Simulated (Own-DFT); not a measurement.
# Strain and stress in 4H SiC, 72 atoms (C36Si36)

These are calculations, not measurements. The program, named Own-DFT, is a retired in-house plane-wave density functional code that no person has reviewed. Each row is one single-point run on a periodic cell that was not relaxed, without spin or spin-orbit coupling.

Settings of every run: PBE; PseudoDojo norm-conserving scalar-relativistic files; cutoff 42 hartree; 4 x 4 x 3 k mesh centred on Gamma; Fermi-Dirac smearing of 0.1 eV.

Known limits: forces on such cells passed a denser k mesh, each cell not checked; stress not checked against mesh or cutoff.

Unstrained cell vectors in Å: (9.248, 0.000, 0.000); (-4.624, 8.009, 0.000); (0.000, 0.000, 10.068). The unstrained cell has measured lattice constants (interpolated for alloys), not those of this functional. That, the random moves and any unrelaxed bonds set the pressure at no strain. Each run strains this cell uniformly, with the atoms carried along. Every atom was also moved at random, by a Gaussian of width 0.05 Å on each axis. Strain is the symmetric tensor, in per cent. Stress is positive in tension, and the pressure is minus a third of its trace.

```
run,e_xx (%),e_yy (%),e_zz (%),e_yz (%),e_xz (%),e_xy (%),s_xx (GPa),s_yy (GPa),s_zz (GPa),s_yz (GPa),s_xz (GPa),s_xy (GPa),P (GPa),E (meV/atom)
1,-0.05,1.96,0.29,1.25,-0.81,0.88,-3.54,4.09,-2.33,4.37,-3.28,3.32,0.59,24.8
2,0.12,1.89,-0.29,-1.61,-1.07,-1.88,-3.18,4.77,-6.52,-5.52,-3.37,-8.46,1.64,31.9
3,1.52,-0.46,1.82,-1.42,0.24,-0.64,4.67,-5.28,4.20,-5.26,0.68,-2.90,-1.20,0.0
4,-1.13,0.62,-1.34,-0.36,-0.81,1.36,-12.30,-2.69,-14.28,-0.89,-2.20,5.43,9.76,39.3
5,0.84,-0.47,1.48,1.07,1.49,0.60,-1.40,-5.78,3.64,2.37,5.53,3.48,1.18,16.4
6,-0.52,0.23,-0.74,1.89,1.91,-1.85,-7.42,-3.23,-13.51,6.39,6.51,-8.49,8.05,39.6
7,-1.88,-1.87,0.98,-0.52,-1.97,0.34,-18.49,-16.73,-1.45,-2.27,-6.67,1.13,12.22,46.3
8,1.39,0.58,1.76,-1.29,0.60,-0.75,3.91,-0.75,4.53,-3.60,2.24,-2.45,-2.57,16.3
9,-0.89,-0.40,0.94,1.68,-1.92,1.94,-10.31,-7.42,-1.57,5.92,-5.52,8.54,6.44,39.9
10,-0.84,-0.91,1.78,-1.48,1.48,0.53,-9.16,-9.62,2.67,-5.52,4.95,2.60,5.37,24.8
11,-1.10,-1.79,1.47,1.55,-1.77,-0.16,-13.89,-15.41,1.76,4.10,-5.84,-1.46,9.18,38.2
12,-1.02,0.39,-1.38,1.14,-1.80,-1.81,-11.64,-3.77,-15.26,3.15,-7.11,-8.52,10.22,43.0
13,1.04,-0.51,1.49,0.24,-1.31,1.82,0.32,-7.13,2.89,1.06,-4.42,8.92,1.31,27.7
14,0.50,0.05,-0.20,0.03,0.84,-0.84,-0.68,-3.64,-8.36,0.80,2.86,-2.62,4.22,11.2
15,-1.35,1.68,-0.22,-0.04,1.73,-0.16,-11.24,4.14,-8.73,-0.46,5.49,-1.84,5.28,27.2
16,-0.89,1.60,0.30,1.98,-0.73,1.15,-8.22,3.95,-5.74,6.57,-3.02,5.80,3.33,25.1
17,-0.70,-1.98,0.40,0.66,-0.08,0.12,?,?,?,?,?,?,?,?
```

E is the free energy for each atom above the lowest run shown.

## Worked fit

Each stress component was fitted by least squares to a constant and the strains of the runs shown, as fractions, with shears doubled. Shear strains stay in the fit of a normal stress only where such slopes are resolved. The slopes, in GPa:

| stress | at no strain | per e_xx | per e_yy | per e_zz | scatter |
|---|---|---|---|---|---|
| s_xx | -5.2 | 593 ± 27 | 107 ± 25 | 32 ± 30 | 0.90 |
| s_yy | -4.7 | 78 ± 24 | 530 ± 22 | 7 ± 26 | 0.79 |
| s_zz | -6.8 | 37 ± 34 | 46 ± 32 | 621 ± 38 | 1.15 |

Each shear stress against twice its own strain: yz 163 ± 7, xz 171 ± 5, xy 228 ± 8 GPa. These are stiffnesses along x, y and z of the frame in which the cell vectors are given, which need not be the crystal's axes. The atoms are held to the strained lattice; where symmetry lets them move under strain, relaxing them would lower some slopes. The table should be nearly symmetric about its diagonal, and what it lacks of that shows the noise. A ninth of its sum, 228 ± 3 GPa, estimates the bulk modulus near the mean pressure of these runs, 4.7 GPa, so it lies above the value at zero pressure.

## Withheld run

Question: what normal stresses and pressure should run 17 give?

The fit gives s_xx = -11.3, s_yy = -15.7, s_zz = -5.4 and P = 10.8 GPa. The calculation gave -13.79, -15.58, -3.51 and P = 10.96 GPa.
